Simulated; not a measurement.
A starting guess for AgW:

```yaml
crystal:
  lattice:
    - [1.60010, -4.86542, 0.00000]
    - [1.60010, 4.86542, 0.00000]
    - [0.00000, 0.00000, 4.01592]
  atoms:
    - { symbol: Ag, position: [0.63900, 0.36100, 0.25000] }
    - { symbol: W, position: [0.91800, 0.08200, 0.25000] }
    - { symbol: Ag, position: [0.36100, 0.63900, 0.75000] }
    - { symbol: W, position: [0.08200, 0.91800, 0.75000] }
```

Q: What pressure and largest force component does r²SCAN (plane waves, PAW) find here?

A: 31.2 GPa and 2.19 eV/Å.

Q: Cell and atoms are relaxed under the start's symmetry. What changes?

A: The volume grows by 6.9 % and the energy changes by -755 meV/atom; space group Cmcm. Structure at the end of this first relaxation, on a coarse k-mesh:
```yaml
crystal:
  lattice:
    - [1.35235, -5.52142, 0.00000]
    - [1.35235, 5.52142, 0.00000]
    - [0.00000, 0.00000, 4.47488]
  atoms:
    - { symbol: Ag, position: [0.68554, 0.31446, 0.25000] }
    - { symbol: W, position: [0.94158, 0.05842, 0.25000] }
    - { symbol: Ag, position: [0.31446, 0.68554, 0.75000] }
    - { symbol: W, position: [0.05842, 0.94158, 0.75000] }
```

The start of the workflow was typed in or built on a structure type; neither database checked (COD, Materials Project) lists it. Whether it is the stable phase at ambient conditions was not checked. Symmetry was held in the r²SCAN relaxation; whether a distortion lowers the energy is not shown. No spin polarisation was allowed. Its formation energy is positive at this level, so the cell may be metastable or incomplete. Spin–orbit coupling is left out wherever it is not named.

Potentials: the later of the program's two PAW sets.
